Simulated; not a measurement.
CdIn₃: what symmetry allows forces and stress to be

```
Cd In
1.0
    -0.15308    3.39639    3.63009
     3.83328   -0.15308    3.63009
     3.68020    3.24331    0.00000
Cd In
1 3
Direct
  0.00000 0.00000 0.00000
  0.23102 0.23102 0.26898
  0.76898 0.76898 0.73102
  0.50000 0.50000 0.50000
```

These are results of DFT PBEsol, scalar-relativistic, plane waves, PAW, not measurements.

Settings: cutoff 420 eV, Γ-centred mesh 10×10×10 on the computed 4-atom cell, Gaussian smearing of 0.10 eV; no spin polarisation.

This distorted cell has space group C2/m, with 4 operations.

Task: Without a calculation: in which directions can each atom feel a force?

Result: A force must be left unchanged by every operation that keeps its atom in place, so it lies in the space that those operations leave fixed. Atoms that the group maps onto each other feel forces of one size.
```json
{"atom": "Cd1", "site symmetry": "2/m", "operations at the site": "4", "equivalent to atom": "1", "allowed force (Cartesian)": "none"}
{"atom": "In2", "site symmetry": "2", "operations at the site": "2", "equivalent to atom": "2", "allowed force (Cartesian)": "along (0.00, 0.00, 1.00)"}
{"atom": "In3", "site symmetry": "2", "operations at the site": "2", "equivalent to atom": "2", "allowed force (Cartesian)": "along (0.00, 0.00, 1.00)"}
{"atom": "In4", "site symmetry": "2/m", "operations at the site": "4", "equivalent to atom": "4", "allowed force (Cartesian)": "none"}
```

That leaves 1 independent force component of 12. A relaxation in this cell that keeps the symmetry moves the atoms in these directions alone.

Task: And the stress tensor?

Result: It must be invariant under the point group, which leaves 4 independent components: yz, xz vanish.

Task: Do the computed values obey this?

Result: Yes. Forces (eV/Å):
```
Cd1  0.000  0.000  0.000
In2  0.000  0.000  0.314
In3  0.000  0.000 -0.314
In4  0.000  0.000  0.000
```

Stress (GPa, compression positive, xx yy zz yz xz xy): 4.29 2.34 2.82 0.00 0.00 0.74. The program imposes the same operations on density, forces and stress, so this confirms the analysis and is no independent test of the calculation.

Time and hardware: the PBEsol single point behind this (4 atoms in its input) took 55 s on one thread (processor not recorded). The program was a development build.
